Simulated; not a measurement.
Relaxed-ion elastic tensor of TiC (rock salt, Fm-3m) in GPa (Voigt order), plane-wave PAW PBEsol; density 5.03 g/cm³, 9.89 Å³ per atom.

```tsv
	1	2	3	4	5	6
1	555	124	124	0.0	0.0	0.0
2	124	555	124	0.0	0.0	0.0
3	124	124	555	0.0	0.0	0.0
4	0.0	0.0	0.0	173	0.0	0.0
5	0.0	0.0	0.0	0.0	173	0.0
6	0.0	0.0	0.0	0.0	0.0	173
```

**Question.** Is the crystal mechanically stable?

**Answer.** Yes: the smallest eigenvalue of C is 173 GPa.

**Question.** Work out the Voigt, Reuss and Hill averages.

**Answer.** K_V = 268, K_R = 268, K_H = 268; G_V = 190, G_R = 188, G_H = 189 GPa.

**Question.** Give Young's modulus, Poisson's ratio, Pugh's ratio and the universal anisotropy index.

**Answer.** E = 9KG/(3K + G) = 459 GPa; ν = 0.21; K/G = 1.41 (brittle by the Pugh limit of 1.75); A_U = 5G_V/G_R + K_V/K_R − 6 = 0.06.

**Question.** Estimate the sound speeds and the Debye temperature.

**Answer.** v_l = √((K + 4G/3)/ρ) = 10200 m/s, v_t = √(G/ρ) = 6130 m/s, mean 6780 m/s; Θ = (h/k)(3n/4πV)^(1/3) v_m = 941 K.

**Question.** Give the Zener ratio and Young's modulus along [100], [110] and [111].

**Answer.** A = 2C44/(C11 − C12) = 0.80; 1/E = S11 − 2(S11 − S12 − S44/2)Γ with Γ = 0, 1/4, 1/3 gives 510, 445, 427 GPa.

The PBEsol relaxation kept the symmetry of its start; of distortions, only those at the zone centre were tested. The run is not spin-polarised. As this level gives no gap, shear constants depend on the k-mesh and smearing (Fermi–Dirac, 0.1 eV here).

Potentials: the earlier of the program's two PAW sets. The files were generated under PBE; for other functionals the program regenerates the frozen cores, and for LDA and PBEsol the local potential too.
